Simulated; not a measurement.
FeP$_{4}$:
```xyz
10
Lattice="2.4683 -5.0248 0.0000 2.4683 5.0248 0.0000 0.0000 0.0000 5.4366" Properties=species:S:1:pos:R:3 pbc="T T T"
Fe     2.4683     3.2643     4.0774
Fe     2.4683    -3.2643     1.3591
P      1.5764     3.1752     0.7056
P      3.3602    -3.1752     3.4239
P      1.5764    -3.1752     4.7310
P      3.3602     3.1752     2.0127
P      1.4153    -0.1949     4.3527
P      3.5213     0.1949     1.6344
P      1.4153     0.1949     1.0839
P      3.5213    -0.1949     3.8022
```

Tensor components refer to the Cartesian frame of this cell.

Q: Give the high-frequency dielectric tensor and the Born effective charge tensors of the independent atoms from DFPT, DFT-LDA with PAW potentials.

A: 
ε∞:
```
21.9  0.00  0.00
0.00  19.0  0.00
0.00  0.00  20.9
```
Z* of atom 1 (Fe), rows: field, columns: displacement, in e:
```
-5.63   0.00  -0.61
 0.00  -7.39   0.00
-0.12   0.00  -7.40
```
Z* of atom 3 (P), rows: field, columns: displacement, in e:
```
 1.61   0.35   0.18
 0.74   2.52   0.33
-0.05   0.55   2.30
```
Z* of atom 7 (P), rows: field, columns: displacement, in e:
```
 1.20   0.18   0.31
 0.75   1.18   0.20
-0.03   0.64   1.40
```

Space group C222_1. The first step of the workflow began from a Materials Project structure, measured or hypothetical; the Crystallography Open Database files this formula in space group No. 20, but the cells were not matched. Whether it is the stable phase at ambient conditions was not checked. Symmetry was held in the LDA relaxation; whether a distortion lowers the energy is not shown. The run is not spin-polarised.

Potentials: the later of the program's two PAW sets.
